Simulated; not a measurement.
A starting guess for BaS:

```
CELL_PARAMETERS angstrom
      0.00000     3.19375     3.19375
      3.19375     0.00000     3.19375
      3.19375     3.19375     0.00000
ATOMIC_POSITIONS crystal
  Ba 0.00000 0.00000 0.00000
  S  0.50000 0.50000 0.50000
```

Q: What pressure does DFT-PBE with PAW potentials find here?

A: 0.8 GPa.

Q: Cell and atoms are relaxed under the start's symmetry. What changes?

A: The volume grows by 2.0 % and the energy changes by -2 meV/atom; space group Fm-3m. Structure at the end of this first relaxation, on a coarse k-mesh:
```
CELL_PARAMETERS angstrom
      0.00000     3.21440     3.21440
      3.21440     0.00000     3.21440
      3.21440     3.21440     0.00000
ATOMIC_POSITIONS crystal
  Ba 0.00000 0.00000 0.00000
  S  0.50000 0.50000 0.50000
```

Symmetry was held in the PBE relaxation. Spin–orbit coupling is left out wherever it is not named.

Potentials: the later of the program's two PAW sets.
